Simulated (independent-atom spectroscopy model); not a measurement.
# X-ray fluorescence of Eu₅Si₃H

Material: Eu₅Si₃H, density 6.501 g/cm³ (from a DFT-relaxed cell). Calculated with the Sherman equation for a thick sample under monochromatic light: primary fluorescence only, ideal detector. Only a fixed set of main lines is modelled (Kα, Kβ; from Sc Lℓ, Lη, Lα, Lβ1-4,6,15, Lγ1-3; from Gd Mα and Mβ, which are rough), and Siegbahn partners within 80 eV are merged at their weighted mean. Lines under 1 keV or 0.3 % are left out.

Conditions: 30 keV photons, incidence 60°, take-off 40° from the surface.

```
energy (keV)  assignment  relative intensity  depth (μm)
       5.177       Eu Lℓ                 3.0         3.1
       5.817       Eu Lη                 1.7         4.1
       5.843    Eu Lα1,2               100.0         4.1
       6.438      Eu Lβ4                20.3         5.2
       6.457      Eu Lβ1                81.5         5.3
       6.571      Eu Lβ3                30.8         5.5
       6.617      Eu Lβ6                 1.3         5.6
       6.844   Eu Lβ2,15                24.6         6.0
       7.484      Eu Lγ1                 8.1         3.0
       7.784    Eu Lγ2,3                 5.7         2.5
```

The depth is the 1/e sampling depth of each line in this geometry.

No peak is listed for Si, H: its lines are not excited, lie outside the range or fall under the cut.
